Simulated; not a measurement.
# Data sheet: Co (DFT)

Co:
```
Co
1.0
    2.47268     0.00000     0.00000
   -1.23634     2.14141     0.00000
    0.00000     0.00000     8.07332
Co
4
Cartesian
  0.00000   0.00000   0.00000
  0.00000   0.00000   4.03666
  0.00000   1.42760   2.01833
  1.23634   0.71380   6.05499
```
The run started spin-polarised and ended ferromagnetic.

Space group P6_3/mmc (No. 194), dhcp (α-La type); conventional cell a = 2.473 Å, b = 2.473 Å, c = 8.073 Å, α = 90.00°, β = 90.00°, γ = 120.00°.

Method: r²SCAN (plane waves, PAW). Geometry: relaxed at this level of theory. Other levels are named where they apply.

### Cell and energy

- Volume per atom = 10.69 Å³
- Density = 9.16 g/cm³

### Electronic structure

- Electronic character = metallic (no gap)
- Density of states at the Fermi level = 0.62 states/eV per atom (mean over ±0.08 eV)

### Magnetism

- Magnetic order = ferromagnetic
- Net moment = 1.79 μB per atom

### Mechanics

Bulk modulus (Birch–Murnaghan fit): 218 GPa
Pressure derivative B′: 5.2

The workflow started from a Materials Project entry (that database holds measured and hypothetical structures alike). Its sites differ from those of the usual phase in this space group: another stacking or structure type. Symmetry was held in the r²SCAN relaxation; its stability against distortions is not shown here. Magnetic state: ferromagnetic, chosen from 5 collinear starts compared on coarse meshes (ties went to the first, and starts can fall back to one state), not a proven ground state. Other orbital occupations within this spin state were not tried. For itinerant 3d metals, meta-GGAs of the SCAN family and hybrids are commonly reported to give too large moments. Axis ratios of metals converge slowly with the k-mesh, so a and c are less sure than the volume.

Potentials: the later of the program's two PAW sets.
